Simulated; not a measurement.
The relaxed structure here is a generated cell of Si2W: the first start was made by placing the elements on the sites of a structure type, and the end was not matched to a known phase here, so it may be hypothetical. Known forms of Si2W include space group No. 139.

One stationary structure of Si$_{2}$W. Space group P6₃/mmc (No. 194). Method: r2SCAN (plane waves to 500 eV, PAW, scalar-relativistic).

```cif
data_Si4W2
_chemical_formula_sum 'W2 Si4'
_space_group_name_H-M_alt 'P 1'
_space_group_IT_number 1
_cell_length_a 2.92363
_cell_length_b 2.92363
_cell_length_c 11.69260
_cell_angle_alpha 90.000
_cell_angle_beta 90.000
_cell_angle_gamma 120.000
loop_
_space_group_symop_operation_xyz
  'x, y, z'
loop_
_atom_site_label
_atom_site_type_symbol
_atom_site_fract_x
_atom_site_fract_y
_atom_site_fract_z
_atom_site_occupancy
W1 W 0.00000 0.00000 0.25000 1
W2 W 0.00000 0.00000 0.75000 1
Si1 Si 0.33333 0.66667 0.58399 1
Si2 Si 0.66667 0.33333 0.08399 1
Si3 Si 0.66667 0.33333 0.41601 1
Si4 Si 0.33333 0.66667 0.91601 1
```

```yaml
volume_per_atom: 14.43 Å³
band_gap: zero (metallic)
Density of states at the Fermi level: about 0.42 states/eV/atom (0.05 eV Fermi–Dirac broadening, 18×18×4 k-mesh)
shortest_distances: Si–W 2.57 Å; Si–Si 2.59 Å; W–W 2.92 Å
k-mesh: 18×18×4
```

Band energies at high-symmetry points (eV from the Fermi level; labels of this space group; no spin-orbit coupling), from −5 eV up to 1.5 eV:

| point | energies |
|---|---|
| Γ | -4.98 -3.47 -2.44 -0.79 -0.79 -0.77 -0.77 1.45 1.45 |
| M | -3.99 -3.95 -3.37 -2.86 -1.11 -0.68 -0.32 -0.14 |
| K | -4.66 -4.53 -4.53 -3.97 -1.92 -1.92 -1.86 -1.86 -0.94 |
| A | -2.78 -2.78 -0.78 -0.78 -0.78 -0.78 |
| L | -3.25 -3.25 -2.12 -2.12 -0.52 -0.52 1.27 1.27 |
| H | -4.99 -4.99 -4.66 -4.66 -2.47 -2.47 -2.18 -2.18 -1.67 -1.67 |

No spin polarisation in the result.

It was reached from a disturbed copy of a P6₃/mmc (No. 194) cell, against which it lies -0.29 eV/atom.
